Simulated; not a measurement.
## CaGeN: competing structures

These are results of DFT PBE, scalar-relativistic, plane waves, PAW, not measurements. Settings: cutoff 420 eV, Γ-centred meshes spaced at most about 0.3 Å⁻¹, and about 0.25 Å⁻¹ or finer for metals (2π included), Gaussian smearing. No spin polarisation.

Formation energies are uncorrected and refer to the elements' standard structures at the same level (N₂ as a molecule).

Temperature and zero-point effects are left out. Larger cells and other orderings weren't all tried, so the list isn't exhaustive. The k mesh leaves some 4 meV/atom of noise in the energy of each metallic cell. In P-6m2 at 20.1 Å³/atom, P-6m2 at 17.1 Å³/atom, P4/mmm an odd number of electrons in the primitive cell allows no gap without spin; a larger cell or a magnetic state could open one. A magnetic state wasn't ruled out in cells without spin, among them P-6m2 at 20.1 Å³/atom, P-6m2 at 17.1 Å³/atom, P4/mmm.

Invented guesses were relaxed alike, and ends that match in structure were merged. ΔE counts from the first row. Coordination counts N atoms around Ca and Ge (those within 1.25 times the shortest such distance or 1.15 times the sum of covalent radii, 1.27 where that leaves under three; the shortest distance is added where it exceeds 1.18 times the sum of covalent radii). The ends were matched against large subsets of the Crystallography Open Database and the Materials Project, so a missing match doesn't prove that a structure is unreported.

| # | reached from | type and space group | atoms | Å³/atom | coordination | ΔE (meV/atom) | gap on mesh (eV) | in databases |
| --- | --- | --- | --- | --- | --- | --- | --- | --- |
| 1 | LiNiN type (P-6m2) | P-6m2 (No. 187) | 3 | 20.1 | Ca 3, Ge 2 | 0 | 0.00 | no match |
| 2 | LaSF type (P4/nmm) | P4/nmm (No. 129) | 6 | 16.0 | Ca 5, Ge 4 from 2.9 Å | 164 | 0.00 | no match |
| 3 | EuZnGe type (P-6m2) | P-6m2 (No. 187) | 3 | 17.1 | Ca 6 from 3.0 Å, Ge 3 | 165 | 0.00 | no match |
| 4 | NdSiAg type (P6_3/mmc) | P6_3/mmc (No. 194) | 6 | 17.3 | Ca 6 from 3.0 Å, Ge 3 | 196 | 0.00 | no match |
| 5 | random cell | P4/mmm (No. 123) | 3 | 19.7 | Ca 8 from 3.8 Å, Ge 4 | 1016 | 0.00 | no match |
| 6 | BaCdGe type (P6_3/mmc) | P6_3/mmc (No. 194) | 6 | 18.4 | Ca 6 from 3.1 Å, Ge 6 from 3.1 Å | 1306 | 0.00 | no match |

The lowest: Space group P-6m2 (No. 187), hexagonal, a = 4.106 Å, c = 4.140 Å. Ca has 3 N at 2.37 Å and 6 Ge at 3.15 Å; around Ge lie 2 N at 2.07 Å and 6 Ca at 3.15 Å; N is surrounded by 2 Ge at 2.07 Å and 3 Ca at 2.37 Å. Its energy over the elements is −0.15 eV/atom. It lies below the elements, which doesn't yet make it stable against other compounds or structures. An observed structure of this formula, if there is one, may be missing.

```
CELL_PARAMETERS angstrom
4.10620 0.00000 0.00000
-2.05310 3.55608 0.00000
0.00000 0.00000 4.13984
ATOMIC_POSITIONS crystal
Ca 0.00000 0.00000 0.50000
Ge 0.66667 0.33333 0.00000
N 0.66667 0.33333 0.50000
```

The second: Space group P4/nmm (No. 129), tetragonal, a = 3.596 Å, c = 7.446 Å. Ca is surrounded by 5 N at 2.50–2.56 Å and 4 Ge at 3.17 Å; around Ge lie 4 Ge at 2.54 Å, 4 N at 2.95 Å and 4 Ca at 3.17 Å; N is surrounded by 5 Ca at 2.50–2.56 Å and 4 Ge at 2.95 Å. Counting N atoms around Ca and Ge, the first has Ca 3, Ge 2 and the second has Ca 5, Ge 4 from 2.9 Å. The second holds Ge–Ge nets (shortest 2.54 Å); in the first the shortest Ge–Ge distance is 4.11 Å. Cells relaxed within their symmetry can be saddle points.

```cif
data_structure
_symmetry_space_group_name_H-M 'P 1'
_symmetry_Int_Tables_number 1
_cell_length_a 3.5962
_cell_length_b 3.5962
_cell_length_c 7.4461
_cell_angle_alpha 90.000
_cell_angle_beta 90.000
_cell_angle_gamma 90.000
_cell_volume 96.30
loop_
_atom_site_label
_atom_site_type_symbol
_atom_site_fract_x
_atom_site_fract_y
_atom_site_fract_z
_atom_site_occupancy
Ca1 Ca 0.50000 0.00000 0.64877 1
Ca2 Ca 0.00000 0.50000 0.35124 1
Ge1 Ge 0.00000 0.00000 0.00000 1
Ge2 Ge 0.50000 0.50000 0.00000 1
N1 N 0.50000 0.00000 0.31343 1
N2 N 0.00000 0.50000 0.68657 1
```

Some candidate types were left out of the draw beforehand, so a known form may be missing.
